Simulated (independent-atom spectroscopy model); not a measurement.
# Angle-resolved photoemission from 12 nm BN on Si

Calculated: angle-resolved photoelectron peak ratio of a uniform film on a substrate, with effective attenuation lengths from TPP-2M inelastic mean free paths (nominal band gaps) corrected for elastic scattering by the single-scattering albedo, Dirac-Hartree-Slater cross sections, magic-angle geometry in the dipole approximation. Angles are from the surface normal. Film BN (1.86 g/cm³) on Si (2.33 g/cm³), photon energy 1253.6 eV, peaks N 1s (film) and Si 2s (substrate).

Attenuation lengths: 2.37 nm for the film peak in the film, 2.94 nm for the substrate peak in the film and 2.33 nm in the substrate.

The ratio is R = R∞·[1 − exp(−d/(L_f cos θ))]/exp(−d/(L_s cos θ)), with L_f and L_s the first two lengths and R∞ = 1.898 the ratio of the bulk signals, which holds the third.

```csv
emission angle (°),film/substrate ratio
0,112
10,120
20,146
30,212
```
